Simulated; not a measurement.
**Relaxing Tl₃Sn**

Level of theory: DFT r2SCAN, scalar-relativistic, plane waves, PAW. (500 eV cutoff, 6×6×6 k-mesh, Gaussian smearing of 0.10 eV, no spin polarisation)

What was changed in Cu3Sn: Cu → Tl on all its sites, cell and atoms relaxed.

Spin–orbit coupling is left out, which can shift energies with elements as heavy as these.

Command:

```bash
dft run input.yaml --threads 2 --pin off --max-ram 5120MiB --backend cpu --events-out ev --progress --plain --runs-dir out
```

Input:

```yaml
crystal:
  lattice:
    - [5.7076104869, 0.0, 0.0]
    - [0.0, 7.1566419669, 0.0]
    - [0.0, 0.0, 5.8428907638]
  atoms:
    - { symbol: Tl, position: [0.5, 0.0, 0.3094334032] }
    - { symbol: Tl, position: [0.0, 0.5, 0.6905665968] }
    - { symbol: Tl, position: [0.0, 0.2492029657, 0.2071158731] }
    - { symbol: Tl, position: [0.0, 0.7507970343, 0.2071158731] }
    - { symbol: Tl, position: [0.5, 0.7492029657, 0.7928841269] }
    - { symbol: Tl, position: [0.5, 0.2507970343, 0.7928841269] }
    - { symbol: Sn, position: [0.0, 0.0, 0.7218607221] }
    - { symbol: Sn, position: [0.5, 0.5, 0.2781392779] }
basis:
  ecutwfc: 500
kpoints:
  mp_grid: { grid: [6, 6, 6] }
hamiltonian:
  xc: r2scan
scf:
  occupations: { method: gaussian, width: 0.1 }
output:
  forces: true
  stress: true
  eigenvalues: true
relax:
  adjacent_minimum: "off"
  f_tol: 0.01
  max_steps: 60
  cell: { stress_tol: 0.1 }
```

F is the free energy. Steps run on the plane waves of an earlier cell, but the last one, and at times one on the way, on a freshly chosen basis, so a repeated geometry can differ a little in energy.

Steps:

```
step F − F(1) (eV) largest force component (eV/Å) V (Å³/atom) P (GPa)
   1         0.0000                           0.043       29.833    -0.17
   2        -0.0392                           0.037       29.674    -0.03
   3        -0.0744                           0.056       29.664     0.20
   4        -0.0743                           0.106       30.195    -0.50
   5        -0.0842                           0.027       29.688     0.11
   6        -0.0872                           0.007       29.760     0.00
   7        -0.0874                           0.007       29.760     0.00
```

Relaxed structure:

```cif
data_structure
_symmetry_space_group_name_H-M 'P 1'
_symmetry_Int_Tables_number 1
_cell_length_a 5.4164
_cell_length_b 7.4959
_cell_length_c 5.8638
_cell_angle_alpha 90.000
_cell_angle_beta 90.000
_cell_angle_gamma 90.000
_cell_volume 238.08
loop_
_atom_site_label
_atom_site_type_symbol
_atom_site_fract_x
_atom_site_fract_y
_atom_site_fract_z
_atom_site_occupancy
Tl1 Tl 0.50000 0.00000 0.32176 1
Tl2 Tl 0.00000 0.50000 0.67824 1
Tl3 Tl 0.00000 0.24869 0.19544 1
Tl4 Tl 0.00000 0.75131 0.19544 1
Tl5 Tl 0.50000 0.74869 0.80456 1
Tl6 Tl 0.50000 0.25131 0.80456 1
Sn1 Sn 0.00000 0.00000 0.70865 1
Sn2 Sn 0.50000 0.50000 0.29135 1
```

It takes space group Pmmn (No. 59, orthorhombic). The conventional cell has a = 5.416 Å, b = 7.496 Å, c = 5.864 Å, α = 90.00°, β = 90.00°, γ = 90.00°. Tl (site symmetry mm2) is surrounded by 8 Tl at 3.37 to 3.57 Å and 4 Sn at 3.53 to 3.75 Å. Tl (site symmetry m) is surrounded by 4 Sn at 3.35 to 3.54 Å and 8 Tl at 3.37 to 3.77 Å. Around Sn (site symmetry mm2) lie 12 Tl at 3.35 to 3.75 Å.

The run converged. It took 4.9 min on 2 threads of Oxide Virtual Turin-like Processor (Zen 5), on a shared host, peak memory 1.5 GiB.